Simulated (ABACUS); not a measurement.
A self-consistent single point of TiN (Fm-3m, 2 atoms in the cell; from Materials Project mp-492).

```yaml
crystal:
  lattice:
    - [0.00000, 2.12062, 2.12062]
    - [2.12062, 0.00000, 2.12062]
    - [2.12062, 2.12062, 0.00000]
  atoms:
    - { symbol: Ti, position: [0.00000, 0.00000, 0.00000] }
    - { symbol: N, position: [0.50000, 0.50000, 0.50000] }
```

Level of theory: PBE, numerical atomic orbitals DZP (confined pseudo-atomic orbitals with Gaussian additions; energy shift 0.003 Ry), PseudoDojo 0.5 standard norm-conserving PBE (tails mended) pseudopotentials run with ABACUS.

ABACUS settings:

```
key                                                                   value
---------------  ----------------------------------------------------------
basis                  DZP numerical atomic orbitals, energy shift 0.003 Ry
KPT                                                    Gamma 18 18 18 0 0 0
basis_type                                                             lcao
dft_functional                                                          PBE
ecutwfc                                                              100 Ry
smearing_method                                                    gaussian
smearing_sigma                                                0.00367493 Ry
potentials       PseudoDojo 0.5 standard norm-conserving PBE (tails mended)
symmetry                                                                  1
symmetry_prec                                                         1e-05
ks_solver                                                           genelpa
scf_nmax                                                                100
scf_thr                                                             1.0e-07
mixing_type                                                         broyden
mixing_beta                                                             0.4
```

Results:

* **Number of valence electrons**: 17
* **Number of bands**: 19
* **Number of k-points after the program's reduction**: 195
* **Size of the basis**: 39
* **Number of SCF iterations**: 11
* **Free energy E − TS**: -1900.7514 eV
* **Fermi level (on the code's own zero)**: 17.23 eV
* **Pressure**: 2.27 GPa

Stress (GPa, positive for compression):
```
2.27  0.00  0.00
0.00  2.27  0.00
0.00  0.00  2.27
```

The atom-centred basis is finite, which shifts total energies and pressures against plane waves. The structure comes from a collection of computed structures, made at another level of theory; the collection holds predicted forms beside known ones.

Cost on one core: around 30 core-seconds (rough).

The atomic orbitals were generated for these runs; they are not ABACUS's published sets and were checked against plane waves on a few crystals only.

“Tails mended”: in these copies of the files the far tail of each local potential was reset to the Coulomb form.
